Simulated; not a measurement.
Mg (hcp (Mg type)), relaxed and computed with several functionals (plane waves, PAW).

```tsv
functional	a (Å)	c (Å)	V (Å³/atom)
r²SCAN+D4	3.228	5.148	23.23
PBEsol	3.189	5.108	22.49
PBE+D3(BJ)	3.151	5.048	21.70
LDA	3.147	5.038	21.60
```

The k-mesh was 15×15×8 with 0.1 eV Gaussian smearing. All four cells have a smaller c/a than measured magnesium. This ratio is soft and sensitive to mesh and smearing, so the volumes are a safer comparison between functionals than a or c alone.

All cells were relaxed under the symmetry of their starts; stability against distortions was not tested throughout.

Potentials: the earlier of the program's two PAW sets. The files were generated under PBE; for other functionals the program regenerates the frozen cores, and for LDA and PBEsol the local potential too.

The program is a plane-wave DFT code.
